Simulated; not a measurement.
A starting guess for CoFeO$_{2}$:

```xyz
4
Lattice="2.8300 0.0000 0.0000 -1.4150 2.4509 0.0000 0.0000 0.0000 4.8752" Properties=species:S:1:pos:R:3 pbc="T T T"
O      1.4150     0.8170     3.7568
Co     0.0000     0.0000     0.0000
O      0.0000     1.6339     1.1184
Fe     0.0000     0.0000     2.4376
```
Starting moments (μB, in the order of the atoms O Co O Fe): 0.0 1.0 0.0 3.5.

Problem. What pressure and largest force component does PBE+D3(BJ) (plane waves, PAW) find here?

Solution. 17.5 GPa and 0.07 eV/Å.

Problem. Cell and atoms are relaxed under the start's symmetry. What changes?

Solution. The volume grows by 10.0 % and the energy changes by -100 meV/atom; space group P-3m1. The magnetic order changes too: the Co moment, started parallel to that of Fe, ends antiparallel (Co -2.2, Fe 3.4 μB), so the energy change need not come from the structure alone. Structure at the end of this first relaxation, on a coarse k-mesh:
```xyz
4
Lattice="2.8342 0.0000 0.0000 -1.4171 2.4545 0.0000 0.0000 0.0000 5.3453" Properties=species:S:1:pos:R:3 pbc="T T T"
O      1.4171     0.8182     4.0044
Co     0.0000     0.0000     0.0000
O      0.0000     1.6363     1.3409
Fe     0.0000     0.0000     2.6726
```

A made-up cell: layered 1T-CoO$_{2}$ with one Fe per cell put between the layers; neither database checked (COD, Materials Project) lists it. Its standing as an ambient phase is unchecked. The PBE+D3(BJ) relaxation kept the symmetry of its start, as lowered by the spin order; whether a distortion lowers the energy is not shown. The runs shown start from the moments given; the last run of the workflow is ferrimagnetic, chosen from 5 collinear starts compared on coarse meshes (ties went to the first, and starts can fall back to one state), not a proven ground state. No Hubbard U is applied.

Potentials: the later of the program's two PAW sets.
